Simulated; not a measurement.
According to DFT-LDA with PAW potentials, GeP$_{3}$ in the trigonal phase (R-3m; Ge on 6c, P on 18h) relaxes to a = 6.997 Å, c = 9.475 Å. Against the elements it lies at -0.054 eV/atom, with no fitted shifts.

Electronic character: metallic (no gap). Gap from LDA with spin–orbit coupling: none (metallic).

The relaxed-ion elastic constants in GPa are C11 = 172, C12 = 48.2, C13 = 34.2, C14 = 14.2, C33 = 63.8, C44 = 46.8. The elastic constants imply a Debye temperature near 433 K. Bader charges are Ge +0.53, P -0.18 e.

The workflow started from an entry of the Crystallography Open Database (COD). Its standing as an ambient phase is unchecked. The cell was relaxed with LDA under the symmetry of its start; whether a distortion lowers the energy is not shown. A crystal of weakly bound layers computed without a dispersion correction: the cell and the soft elastic constants depend strongly on that. As this level gives no gap, shear constants depend on the k-mesh and smearing (Fermi–Dirac, 0.1 eV here). The references are the lowest solids computed at this level, not always the standard phases. Spin–orbit coupling is left out wherever it is not named.

Potentials: the later of the program's two PAW sets.
